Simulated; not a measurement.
An input:

Input:
```yaml
crystal:
  lattice:
    - [4.3175999172, 0.0, 0.0]
    - [0.0, 13.9960335059, 0.0]
    - [0.0, 0.0, 7.4429002975]
  atoms:
    - { symbol: Y, position: [0.5, 0.7480768638, 0.2106386215] }
    - { symbol: Y, position: [0.5, 0.2519231362, 0.2106386215] }
    - { symbol: Y, position: [0.0, 0.7519231362, 0.7893613785] }
    - { symbol: Y, position: [0.0, 0.2480768638, 0.7893613785] }
    - { symbol: Y, position: [0.5, 0.0, 0.2915331805] }
    - { symbol: Y, position: [0.0, 0.5, 0.7084668195] }
    - { symbol: Y, position: [0.5, 0.5, 0.3009055727] }
    - { symbol: Y, position: [0.0, 0.0, 0.6990944273] }
    - { symbol: Si, position: [0.5, 0.6463267914, 0.5928338633] }
    - { symbol: Si, position: [0.5, 0.3536732086, 0.5928338633] }
    - { symbol: Si, position: [0.0, 0.8536732086, 0.4071661367] }
    - { symbol: Si, position: [0.0, 0.1463267914, 0.4071661367] }
    - { symbol: Si, position: [0.5, 0.0923877574, 0.9090713023] }
    - { symbol: Si, position: [0.5, 0.9076122426, 0.9090713023] }
    - { symbol: Si, position: [0.0, 0.4076122426, 0.0909286977] }
    - { symbol: Si, position: [0.0, 0.5923877574, 0.0909286977] }
    - { symbol: Pd, position: [0.5, 0.6081247557, 0.9240465863] }
    - { symbol: Pd, position: [0.5, 0.3918752443, 0.9240465863] }
    - { symbol: Pd, position: [0.0, 0.8918752443, 0.0759534137] }
    - { symbol: Pd, position: [0.0, 0.1081247557, 0.0759534137] }
    - { symbol: Pd, position: [0.5, 0.1556014683, 0.5814333466] }
    - { symbol: Pd, position: [0.5, 0.8443985317, 0.5814333466] }
    - { symbol: Pd, position: [0.0, 0.3443985317, 0.4185666534] }
    - { symbol: Pd, position: [0.0, 0.6556014683, 0.4185666534] }
kpoints:
  mp_grid: { grid: [10, 3, 6] }
hamiltonian:
  xc: r2scan
  pseudopotentials: { kind: paw }
scf:
  occupations: { method: gaussian, width: 0.05 }
relax:
  f_tol: 0.01
  max_steps: 60
  cell: { stress_tol: 0.015 }
output: { eigenvalues: true }
```

Problem. How many symmetry operations and irreducible k-points will the run report?

Solution. 8 operations, 48 of 180 k-points.

Problem. With a cutoff of 500 eV, how many plane waves at Γ?

Solution. 11387.

It took roughly 30 core-minutes on shared server cores.

Space group Pmmn. The workflow started from a Materials Project entry (that database holds measured and hypothetical structures alike); the Crystallography Open Database copy checked does not list it. With Si and Pd taken as one species the cell comes close to the higher symmetry Imma, without reaching it exactly, so it may be an ordered model of a mixed-site phase. Its standing as an ambient phase is unchecked. The r²SCAN relaxation kept the symmetry of its start; whether a distortion lowers the energy is not shown. No spin polarisation was allowed.

Potentials: the later of the program's two PAW sets.

The program is a plane-wave DFT code.
